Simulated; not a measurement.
Rb₂LiInCl₆ in space group Fm-3m (No. 225; Rb on 8c, Li on 4b, In on 4a, Cl on 24e) at seven volumes, plane-wave PAW PBEsol, atoms relaxed in a fixed cubic cell at each. One row is withheld.

| V (Å³/atom) | P (GPa) | gap on the k-mesh (eV) |
|---|---|---|
| 23.381 | ? | ? |
| 24.151 | 1.81 | 3.00 |
| 24.922 | 0.82 | 2.94 |
| 25.693 | 0.00 | 2.89 |
| 26.464 | -0.67 | 2.85 |
| 27.235 | -1.21 | 2.82 |
| 28.005 | -1.63 | 2.80 |

### Question
Fit the shown pressures and predict the withheld one.

### Answer
P = (3/2)B₀(x^(7/2) − x^(5/2))[1 + (3/4)(B′ − 4)(x − 1)] with x = (V₀/V)^(2/3). Least squares on the six rows gives V₀ = 25.690 Å³/atom, B₀ = 24.5 GPa, B′ = 5.90. At V = 23.381, x = 1.0648 and P = 3.04 GPa. The run itself gave 3.02 GPa.

### Question
Do the same for the gap.

### Answer
A parabola in y = ln(V/V₀) gives E_g = 2.89 + (-1.5)y + (5)y² eV; at y = -0.0942 that is 3.07 eV. The run gave 3.06 eV.

The first step of the workflow began from a Materials Project structure, measured or hypothetical; the Crystallography Open Database copy checked does not list it. Its standing as an ambient phase is unchecked. Symmetry was held in the PBEsol relaxation; its stability against distortions is not shown here. Scalar-relativistic: spin–orbit coupling is off unless named, which matters more the heavier the elements.

Potentials: the later of the program's two PAW sets.
